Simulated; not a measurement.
# Course of a relaxation: Li₂NbO₃

The cell of Li₂NbO₃ is invented: species swapped into a database cell of SmAl3Pd2 (P6/mmm, No. 191), with Nb on the Sm sites, O on the Al sites and Li on the Pd sites. The dimensions are guesses.

```
Li Nb O
1.0
     4.64644    0.00000    0.00000
    -2.32322    4.02394    0.00000
     0.00000    0.00000    3.60491
Li Nb O
2 1 3
Direct
  0.33333 0.66667 0.00000
  0.66667 0.33333 0.00000
  0.00000 0.00000 0.00000
  0.50000 0.00000 0.50000
  0.50000 0.50000 0.50000
  0.00000 0.50000 0.50000
```

Level of theory: DFT PBE, scalar-relativistic, plane waves, PAW. Cutoff 420 eV, Gaussian smearing, Γ-centred meshes. Cell and atoms relax first on a coarse mesh and then on a finer one. In between, the cell is made exact in the group found at 0.06 Å. In metals the finer mesh still leaves noise of several meV/atom or more. The steps can't lower the symmetry of their start.

Steps on the 6×6×6 mesh (6 atoms, 12 steps). The free energy counts from the last step; the plane-wave basis is renewed at times, which shifts energy and pressure.

| step | ΔF (meV/atom) | V (Å³/atom) | P (GPa) |
| --- | --- | --- | --- |
| 1 | 780.1 | 11.23 | -10.53 |
| 2 | 582.8 | 10.92 | -12.89 |
| 3 | 389.4 | 10.55 | -13.76 |
| 4 | 225.9 | 10.02 | -11.75 |
| 5 | 98.8 | 9.49 | -8.38 |
| 6 | 9.7 | 8.97 | -3.29 |
| 7 | 3.3 | 8.61 | 3.17 |
| 8 | -0.7 | 8.76 | 0.19 |
| 9 | -0.6 | 8.77 | -0.03 |
| 10 | 0.0 | 8.77 | -0.23 |
| 11 | 0.0 | 8.76 | 0.00 |
| 12 | 0.0 | 8.76 | -0.01 |

The relaxed structure, after a last relaxation on the converged mesh:

```
Li Nb O
1.0
     4.79343    0.00000    0.00000
    -2.39672    4.15123    0.00000
     0.00000    0.00000    2.64610
Li Nb O
2 1 3
Direct
  0.33333 0.66667 0.00000
  0.66667 0.33333 0.00000
  0.00000 0.00000 0.00000
  0.50000 0.00000 0.50000
  0.50000 0.50000 0.50000
  0.00000 0.50000 0.50000
```

The symmetry stays P6/mmm (No. 191). The volume per atom shrinks by 21.9 %, from 11.2 to 8.8 Å³. The shortest distance goes from 2.25 Å (Li–O) to 1.91 Å (Li–O). The ratio c/a of the conventional cell changes by a factor of 0.71. The energy falls by about 0.77 eV/atom (the start's value is from the coarse mesh). Li has 6 O at 1.91 Å, 5 Li at 2.65–2.77 Å and 3 Nb at 2.77 Å; around Nb lie 2 Nb at 2.65 Å, 12 O at 2.74 Å and 6 Li at 2.77 Å; O has 4 Li at 1.91 Å, 4 O at 2.40 Å, 2 O at 2.65 Å and 4 Nb at 2.74 Å.

```json
{"Volume per atom": "8.78 Å³", "Density": "4.88 g/cm³", "Formation energy": "−0.69 eV/atom", "Gap on the 12×12×14 mesh of the 6-atom cell": "0 eV (a metal)", "Net moment per atom": "0.13 μB", "Moment by site": "O 0.3 (×3) μB"}
```

The zero of energy is the elements' standard structures at the same level (O₂ as a molecule); no fitted shifts are applied.

The last run used collinear spin and Gaussian smearing of 0.10 eV. The magnetic state reached may not be the lowest. A structure relaxed within its symmetry needn't be a true minimum. In all, the 3 runs took 5.3 min on 1 thread of AMD EPYC (Zen 3), on a shared host. Another cell of Li2NbO3 relaxed alike but without spin, in R-3m, lies 1.43 eV/atom lower, so this cell isn't the stable form at this level. Site moments count only spheres around the atoms; the net moment includes the space between them.
